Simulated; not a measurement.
Here is the system:

MnF2:
```yaml
crystal:
  lattice:
    - [4.91598, 0.00000, 0.00000]
    - [0.00000, 5.80131, 0.00000]
    - [0.00000, 0.00000, 5.31904]
  atoms:
    - { symbol: Mn, position: [0.50000, 0.83124, 0.75000] }
    - { symbol: Mn, position: [0.50000, 0.16876, 0.25000] }
    - { symbol: Mn, position: [0.00000, 0.66876, 0.25000] }
    - { symbol: Mn, position: [0.00000, 0.33124, 0.75000] }
    - { symbol: F, position: [0.27221, 0.88988, 0.08102] }
    - { symbol: F, position: [0.72779, 0.11012, 0.91898] }
    - { symbol: F, position: [0.22779, 0.61012, 0.58102] }
    - { symbol: F, position: [0.77221, 0.38988, 0.41898] }
    - { symbol: F, position: [0.77221, 0.61012, 0.91898] }
    - { symbol: F, position: [0.22779, 0.38988, 0.08102] }
    - { symbol: F, position: [0.72779, 0.88988, 0.41898] }
    - { symbol: F, position: [0.27221, 0.11012, 0.58102] }
```
The run is spin-polarised; directions of the spins, atom by atom: ↑ ↑ ↓ ↓ 0 0 0 0 0 0 0 0.

This is the PBEsol-relaxed structure. x, y and z are the axes in which the lattice vectors are written.

**Question.** All from DFT-PBEsol with PAW potentials, unless another level is named. Estimate the band gap.

**Answer.** 2.05 eV (indirect).

**Question.** And the smallest direct gap on the standard path?

**Answer.** 2.21 eV.

**Question.** And the hole effective mass?

**Answer.** 2.5, 5.6, 7.3 mₑ (principal values).

**Question.** And the valence-band maximum?

**Answer.** off the standard path, at k = (0.292, -0.500, 0.240) in fractions of the reciprocal vectors.

**Question.** Next, the conduction-band minimum?

**Answer.** at Γ.

Space group Pbcn. The first step of the workflow began from a Materials Project structure, measured or hypothetical; the Crystallography Open Database copy checked does not list it. COD files the formula under space group No. 136. Its standing as an ambient phase is unchecked. Symmetry was held in the PBEsol relaxation, as lowered by the spin order; whether a distortion lowers the energy is not shown. Magnetic state: antiferromagnetic, chosen from 4 collinear starts compared on coarse meshes (ties went to the first, and starts can fall back to one state), not a proven ground state. No Hubbard U is applied. Point labels and valley counts follow the cell and symmetry of the run, lower than the named group.

Potentials: the earlier of the program's two PAW sets. The files were generated under PBE; for other functionals the program regenerates the frozen cores, and for LDA and PBEsol the local potential too.
